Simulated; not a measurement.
A run. Input:

Input:
```yaml
crystal:
  lattice:
    - [4.0880062262, 0.0, 0.0]
    - [-2.0440031131, 3.5403172427, 0.0]
    - [0.0, 0.0, 5.3942865437]
  atoms:
    - { symbol: Te, position: [0.6666666667, 0.3333333333, 0.7473671698] }
    - { symbol: Te, position: [0.3333333333, 0.6666666667, 0.2526328302] }
    - { symbol: Pt, position: [0.0, 0.0, 0.0] }
kpoints:
  mp_grid: { grid: [12, 12, 8] }
  band_path:
    path:
      - [[0.0, 0.0, 0.0], [0.5, 0.0, 0.0], [0.3333333333, 0.3333333333, 0.0], [0.0, 0.0, 0.0], [0.0, 0.0, 0.5], [0.5, 0.0, 0.5], [0.3333333333, 0.3333333333, 0.5], [0.0, 0.0, 0.5]]  # Γ-M-K-Γ-A-L-H-A
      - [[0.5, 0.0, 0.5], [0.5, 0.0, 0.0]]  # L-M
      - [[0.3333333333, 0.3333333333, 0.5], [0.3333333333, 0.3333333333, 0.0]]  # H-K
    npoints: 12
basis: { xc_grid: 2 }
hamiltonian:
  xc: pbe
  pseudopotentials: { paw: { folder: ./paw }, kind: paw }
scf:
  n_extra_bands: 8
  convergence: { dr2_threshold: 0.0000000001 }
  occupations: { method: gaussian, width: 0.05 }
checkpoint: { write: metal.run }
output:
  forces: true
  stress: true
  eigenvalues: true
  cutoff_correction: 700 eV
  dos:
    e_range: [-15.0, 12.0]
    de: 0.05
    nscf_kmesh: { grid: [18, 18, 12] }
    projected: { site_lists: { cell: [Pt, Te] } }
```

Output (shortened):

```
Pseudopotential: Te, paw, valence charge 16
Pseudopotential: Pt, paw, valence charge 18
Functional definition: PBE
Crystal: 3 atoms, lattice volume = 78.071 Å³
Basis set: ecut = 420 eV, 1555 PW (Γ), exchange–correlation on 60×60×80 points (8 copies of the dense FFT grid, shifted against one another)
Bands: 33, of which v1, the nominal top of the filled ones, is band 25 counted from 1 (24 counted from 0)
Symmetry: 12 space group operations
Space group: P-3m1 (ITA 164), of the structure as read, at distance tolerance 4.3e-5 Å
k-points: 131 of 1152
SCF iter   1: F=—  HF=-26486.966509 eV  |F-HF|=—  |Δ(HF+E_count)|=         —  Δρ=7.64e-2  dr2=6.20e0  ethr=3.10e-3  ⟨swp⟩=8.5  Hψ=22009  notcnv=0  defer=51
preconditioner: auto → LDOS
SCF iter   2: F=—  HF=-26486.433952 eV  |F-HF|=—  |Δ(HF+E_count)|=   5.33e-1  Δρ=4.61e-2  dr2=2.09e0  ethr=3.10e-3  ⟨swp⟩=3.0  Hψ=9999  notcnv=0  defer=347
SCF iter   3: F=—  HF=-26485.986266 eV  |F-HF|=—  |Δ(HF+E_count)|=   4.48e-1  Δρ=3.66e-3  dr2=6.73e-3  ethr=3.10e-3  ⟨swp⟩=2.0  Hψ=8383  notcnv=0  defer=354
SCF iter   4: F=—  HF=-26485.985290 eV  |F-HF|=—  |Δ(HF+E_count)|=   9.76e-4  Δρ=7.86e-4  dr2=4.74e-4  ethr=1.35e-5  ⟨swp⟩=2.0  Hψ=7971  notcnv=0  defer=354
SCF iter   5: F=—  HF=-26485.985299 eV  |F-HF|=—  |Δ(HF+E_count)|=   9.26e-6  Δρ=3.46e-4  dr2=1.22e-4  ethr=9.47e-7  ⟨swp⟩=2.0  Hψ=6719  notcnv=0  defer=354
SCF iter   6: F=—  HF=-26485.985274 eV  |F-HF|=—  |Δ(HF+E_count)|=   2.54e-5  Δρ=6.92e-5  dr2=6.58e-6  ethr=2.43e-7  ⟨swp⟩=2.0  Hψ=6707  notcnv=0  defer=354
SCF iter   7: F=—  HF=-26485.985270 eV  |F-HF|=—  |Δ(HF+E_count)|=   4.01e-6  Δρ=2.37e-5  dr2=3.68e-7  ethr=1.32e-8  ⟨swp⟩=2.3  Hψ=5609  notcnv=0  defer=354
SCF iter   8: F=—  HF=-26485.985275 eV  |F-HF|=—  |Δ(HF+E_count)|=   4.90e-6  Δρ=6.19e-6  dr2=4.70e-8  ethr=7.36e-10  ⟨swp⟩=2.0  Hψ=6660  notcnv=0  defer=354
SCF iter  10: F=-26485.985275 eV  HF=-26485.985275 eV  |F-HF|=1.82e-11  |Δ(HF+E_count)|=  3.06e-10  Δρ=1.85e-7  dr2=3.94e-11  ethr=1.00e-12  ⟨swp⟩=13.0  Hψ=23620  notcnv=0
SCF 1 converged in 10 iterations: F = -26485.985275 eV  dr2 = 3.94e-11
NSCF: frozen V_eff on 111 k-points
NSCF: frozen V_eff on 394 k-points
SCF converged after 10 iterations
Free energy (F): -26485.985275 eV
Harris-Foulkes:  -26485.985275 eV  (|F-HF|=1.82e-11)
Internal energy: -26485.983972 eV  (E = F + TS)
E sigma→0 (E₀):  -26485.984623 eV
Entropy (-TS):   -0.001303 eV (-0.434 meV/atom)
Estimated correction to a cutoff of 700 eV: -0.005577 eV
Fermi energy:    12.632132 eV
--- Per-component energies (eV) ---
  E_band       = -749.615681
  E_kinetic    = 940.742034
  E_local      = -5443.845329  (includes V_loc(G=0)·N_el)
  E_nonlocal   = 333.559831
  E_hartree    = 2501.187992
  E_xc         = -477.659529
  E_vxc        = -475.743719  (∫ρ·V_xc dr)
  E_paw        = -18824.731486  (= ΣΔE_a)
  E_vpaw       = -1106.706009  (= ΣTr[D̂ρ^β])
  E_aug_tail   = 0.001235  (compensation charges beyond the density's cutoff)
  E_ewald      = -5515.238721
  E_smearing   = -0.001303  (= −TS)
  E_closure    =  0.000000  (closes the sum)
  Σ components = -26485.985275   (vs F -26485.985275, Δ=0.00e0)
  [band-id]    e_kinetic+e_local+e_nonlocal+2·e_hartree+e_vxc+e_vpaw+e_augmentation_tail = -749.615972   (vs E_band -749.615681, Δ=-2.91e-4)
--- Forces (eV/Å), atoms counted from 1 ---
  atom   1  Te     0.00000000     0.00000000    -0.00006054
  atom   2  Te     0.00000000     0.00000000     0.00006054
  atom   3  Pt     0.00000000     0.00000000     0.00000000
  max |Σ_I F_I| component: 2.31e-18 eV/Å
--- Stress (GPa, compression-positive) ---
        0.003652       0.000000       0.000000
        0.000000       0.003652       0.000000
        0.000000       0.000000       0.001883
  P = ⅓ Tr σ = 0.0031 GPa (0.031 kbar)
--- Band table (eV; the first three rows and the last of 131) ---
  k-point 0: bands = ["-86.4739", "-40.6539", "-40.6539", "-40.5625", "-24.8568", "-24.8568", "-24.8481", "-24.8460", "-24.8454", "-24.8454", "-24.8446", "-24.8446", "-24.8390", "-24.8390", "-1.0031", "1.9677", "6.2564", "7.1559", "7.1559", "9.0286", …
  k-point 1: bands = ["-86.4739", "-40.6539", "-40.6539", "-40.5625", "-24.8563", "-24.8563", "-24.8480", "-24.8461", "-24.8459", "-24.8459", "-24.8444", "-24.8444", "-24.8390", "-24.8390", "-0.9406", "1.7728", "6.5174", "7.1658", "7.1658", "9.0247", …
  k-point 2: bands = ["-86.4739", "-40.6539", "-40.6539", "-40.5625", "-24.8551", "-24.8551", "-24.8478", "-24.8471", "-24.8471", "-24.8463", "-24.8444", "-24.8444", "-24.8391", "-24.8391", "-0.7603", "1.3192", "7.1471", "7.1901", "7.1901", "9.0156", …
  k-point 130: bands = ["-86.4738", "-40.6557", "-40.6557", "-40.5623", "-24.8528", "-24.8528", "-24.8498", "-24.8490", "-24.8440", "-24.8440", "-24.8439", "-24.8410", "-24.8403", "-24.8403", "1.0959", "1.0959", "6.8700", "6.9359", "6.9359", "8.7098", …
```

Cost: around 60 core-seconds (rough) on shared cores.

The cell was relaxed with PBE under the symmetry of its start. The run is not spin-polarised. A crystal of weakly bound layers computed without a dispersion correction: the cell and the soft elastic constants depend strongly on that. Spin–orbit coupling is left out wherever it is not named.

Potentials: the earlier of the program's two PAW sets.

The program is a plane-wave DFT code.
